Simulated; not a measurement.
## TlBi3: distorted cells

Computed with an electronic-structure code, DFT PBEsol, scalar-relativistic, plane waves, PAW.

Cutoff 420 eV; k points 8×8×8 on the computed 4-atom cell (Γ-centred); Gaussian smearing, width 0.10 eV; no spin polarisation.

Reference cell:

```yaml
crystal:
  lattice:
    - [5.03514, 0.00000, 0.00000]
    - [0.00000, 5.03514, 0.00000]
    - [0.00000, 0.00000, 5.03514]
  atoms:
    - { symbol: Tl, position: [0.00000, 0.00000, 0.00000] }
    - { symbol: Bi, position: [0.00000, 0.50000, 0.50000] }
    - { symbol: Bi, position: [0.50000, 0.00000, 0.50000] }
    - { symbol: Bi, position: [0.50000, 0.50000, 0.00000] }
```

Each variant moves atoms of this cell by the vectors given, if any (Å), and then applies a symmetric strain (tensor components, Cartesian axes). The reference cell isn't relaxed at this level. Energies are per atom at zero smearing, counted from the lowest variant. Pressure is positive in compression.

1. strain (xx yy zz yz xz xy, %) 3.22 3.22 3.22 0.00 0.00 0.00
2. no strain; moves: Tl1 (0.000, 0.000, 0.375)
3. no strain; moves: Bi2 (0.075, -0.018, 0.047)
4. strain (xx yy zz yz xz xy, %) 0.62 2.12 0.62 0.00 0.00 0.00
5. strain (xx yy zz yz xz xy, %) 2.28 2.28 2.28 0.00 0.00 0.00

```
variant  ΔE (meV/atom) P (GPa) largest force (eV/Å) space group
      1           83.5    -5.49                  0.00        Pm-3m
      2           26.6    -2.09                  0.59         P4mm
      3            0.0    -2.55                  0.08           P1
      4           22.0    -3.78                  0.00       P4/mmm
      5           52.9    -4.81                  0.00        Pm-3m
```

Spin–orbit coupling is left out, which can shift energies with elements as heavy as these.

Timing: 5 timed runs behind this (PBEsol single point; inputs of 4 atoms) took 4.2 to 53 s of wall time each (median 14 s), on one thread (processor not recorded). Launch command: `dft run input.yaml --threads 1 --pin off --max-ram 1331MiB --backend cpu --events-out ev --progress --plain --runs-dir out`. The program was a development build.
